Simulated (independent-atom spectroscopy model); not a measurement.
**NaScSe₂: calculated X-ray and electron spectroscopy data**

Density 4.085 g/cm³ (from a cell in the Crystallography Open Database); formula mass 226 g/mol; mass fractions Na 10.2 %, Sc 19.9 %, Se 69.9 %.

**Photoelectron survey.** Simulated without chemical shifts from Dirac-Slater cross sections, dipole angular factors and TPP-2M paths; analyser transmission is flat. The TPP-2M gap parameter is set to 0, which shortens the paths if the solid is an insulator. Listed are full shells bound by more than 14 eV, with kinetic energy above 150 eV and area above 1 % of the strongest (a doublet is listed only if both partners pass the cuts on binding and kinetic energy, and then whole if its stronger partner passes 1 %); Auger lines and the 2s levels of N, O and F are left out, and shallow levels are bands in real solids.

Conditions: photon energy 1486.7 eV, 54.7° between source and analyser.

| binding energy (eV) | assignment | relative intensity |
| --- | --- | --- |
| 28.3 | Sc 3p | 11.6 |
| 30.5 | Na 2p | 3.5 |
| 51.1 | Sc 3s | 7.3 |
| 54.6 | Se 3d5/2 | 47.8 |
| 55.5 | Se 3d3/2 | 32.8 |
| 63.5 | Na 2s | 7.5 |
| 160.7 | Se 3p3/2 | 100.0 |
| 166.5 | Se 3p1/2 | 51.7 |
| 229.6 | Se 3s | 46.2 |
| 398.7 | Sc 2p3/2 | 59.2 |
| 403.6 | Sc 2p1/2 | 30.4 |
| 498.0 | Sc 2s | 39.3 |
| 1070.8 | Na 1s | 61.4 |

**Electron-excited X-ray lines.** Simulated for a thin foil from relativistic binary-encounter-Bethe cross sections with tabulated yields, Coster-Kronig feeding and branching; no absorption or detector response. Only a fixed set of main lines is modelled (Kα, Kβ; from Sc Lℓ, Lη, Lα, Lβ1-4,6,15, Lγ1-3; from Gd Mα and Mβ, which are rough), and Siegbahn partners within 80 eV are merged at their weighted mean. Lines under 0.5 % are left out.

Conditions: 80 keV beam, spectrum up to 20 keV.

```tsv
energy (keV)	assignment	relative intensity
0.348	Sc Lℓ	5.1
0.353	Sc Lη	2.5
0.396	Sc Lα1,2	5.6
0.400	Sc Lβ1	2.8
0.468	Sc Lβ3,4	1.5
1.041	Na Kα1,2	35.5
1.204	Se Lℓ	4.5
1.245	Se Lη	1.7
1.379	Se Lα1,2	100.0
1.419	Se Lβ1	42.7
1.490	Se Lβ3,4	5.8
4.089	Sc Kα1,2	46.5
4.460	Sc Kβ1,3	6.0
11.208	Se Kα1,2	58.3
12.494	Se Kβ1,3	8.7
```

**X-ray fluorescence.** Calculated with the Sherman equation for a thick sample under monochromatic light: primary fluorescence only, ideal detector. Only a fixed set of main lines is modelled (Kα, Kβ; from Sc Lℓ, Lη, Lα, Lβ1-4,6,15, Lγ1-3; from Gd Mα and Mβ, which are rough), and Siegbahn partners within 80 eV are merged at their weighted mean. Lines under 1 keV or 0.3 % are left out.

Conditions: 17.479 keV photons, incidence 30°, take-off 60° from the surface.

```csv
energy (keV),assignment,relative intensity,depth (μm)
4.089,"Sc Kα1,2",0.78,4.4
11.208,"Se Kα1,2",100.0,16
12.494,"Se Kβ1,3",16.2,18
12.652,Se Kβ2,0.90,18
```

The depth is the 1/e sampling depth of each line in this geometry.

**X-ray optical constants.** Computed refractive index n = 1 − δ + iβ (Henke tables, independent atoms, no near-edge structure). The attenuation length counts photoabsorption alone, and no critical angle is given where β exceeds 0.3 δ.

```csv
hν (eV),δ,β,attenuation length (μm),critical angle (°)
91.84,1.450e-02,1.842e-02,0.0583,–
183.3,8.069e-03,8.587e-03,0.0627,–
256,5.766e-03,4.274e-03,0.0902,–
929.7,6.892e-04,1.475e-04,0.719,2.13
1253.6,3.587e-04,6.887e-05,1.14,1.53
2390,1.284e-04,2.786e-05,1.48,0.918
5140,2.813e-05,2.506e-06,7.66,0.430
6403.8,1.820e-05,1.114e-06,13.8,0.346
10900,6.138e-06,1.501e-07,60.3,0.201
12398.4,4.568e-06,9.163e-08,86.9,0.173
```

The total electron density is 1.09 per Å³.
